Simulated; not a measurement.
With plane-wave PAW r²SCAN, YNbN3 in the cubic perovskite structure (Pm-3m) relaxes to a = 4.033 Å. Y has 12 nearest neighbours from 2.85 Å (cuboctahedral); Nb has 6 nearest neighbours from 2.02 Å (octahedral). Against the elements it lies at -0.91 eV/atom, with no fitted shifts.

Electronic character: metallic (no gap). The magnetic state found is non-magnetic (starting moments vanished).

An equation-of-state fit gives a bulk modulus of 208 GPa. The elastic constants imply a Debye temperature near 572 K. Bader charges are Y +2.16, Nb +2.57, N -1.58 e.

The start of the workflow was typed in or built on a structure type; neither database checked (COD, Materials Project) lists it. Whether it is the stable phase at ambient conditions was not checked. The r²SCAN relaxation kept the symmetry of its start; whether a distortion lowers the energy is not shown. The workflow began spin-polarised and lost its moments. Other orbital occupations within this spin state were not tried. As this level gives no gap, shear constants depend on the k-mesh and smearing (Fermi–Dirac, 0.1 eV here). The references are the lowest solids computed at this level, not always the standard phases (solids in place of the gases). Spin–orbit coupling is left out wherever it is not named.

Potentials: the later of the program's two PAW sets.
